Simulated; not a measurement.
A starting guess for RuS2:

```
CELL_PARAMETERS angstrom
      5.61060     0.00000     0.00000
      0.00000     5.61060     0.00000
      0.00000     0.00000     5.61060
ATOMIC_POSITIONS crystal
  Ru 0.00000 0.00000 0.00000
  Ru 0.50000 0.00000 0.50000
  Ru 0.50000 0.50000 0.00000
  Ru 0.00000 0.50000 0.50000
  S  0.38831 0.38831 0.38831
  S  0.11169 0.61169 0.88831
  S  0.88831 0.11169 0.61169
  S  0.61169 0.88831 0.11169
  S  0.61169 0.61169 0.61169
  S  0.88831 0.38831 0.11169
  S  0.11169 0.88831 0.38831
  S  0.38831 0.11169 0.88831
```

What pressure and largest force component does DFT-LDA with PAW potentials find here?

-6.3 GPa and 0.21 eV/Å.

Cell and atoms are relaxed under the start's symmetry. What changes?

The volume shrinks by 3.2 % and the energy changes by -12 meV/atom; space group Pa-3. Structure at the end of this first relaxation, on a coarse k-mesh:
```
CELL_PARAMETERS angstrom
      5.54972     0.00000     0.00000
      0.00000     5.54972     0.00000
      0.00000     0.00000     5.54972
ATOMIC_POSITIONS crystal
  Ru 0.00000 0.00000 0.00000
  Ru 0.50000 0.00000 0.50000
  Ru 0.50000 0.50000 0.00000
  Ru 0.00000 0.50000 0.50000
  S  0.38595 0.38595 0.38595
  S  0.11405 0.61405 0.88595
  S  0.88595 0.11405 0.61405
  S  0.61405 0.88595 0.11405
  S  0.61405 0.61405 0.61405
  S  0.88595 0.38595 0.11405
  S  0.11405 0.88595 0.38595
  S  0.38595 0.11405 0.88595
```

The cell was relaxed with LDA under the symmetry of its start. The run is not spin-polarised.

Potentials: the later of the program's two PAW sets.
